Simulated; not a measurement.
Q: BaZrS3 in space group Pnma (No. 62; Ba on 4c, Zr on 4a, S on 4c, S on 8d) is relaxed with PBEsol (plane waves, PAW). What lattice parameters of the conventional cell result?

A: a = 7.074 Å, b = 9.909 Å, c = 6.923 Å.

Q: Give the free coordinates with the occupied sites.

A: In one choice of origin and axes:

```tsv
atom	site	symmetry	x	y	z
Ba	4c	.m.	0.0543	0.7500	0.4877
Zr	4a	-1	0.0000	0.0000	0.0000
S	4c	.m.	0.0058	0.2500	0.0655
S	8d	1	0.2081	0.0344	0.7076
```

Q: Is it a metal or does it have a gap at this level?

A: A gap of 0.92 eV, direct.

The cell was relaxed with PBEsol under the symmetry of its start. No spin polarisation was allowed. Spin–orbit coupling is left out wherever it is not named.

Potentials: the later of the program's two PAW sets.
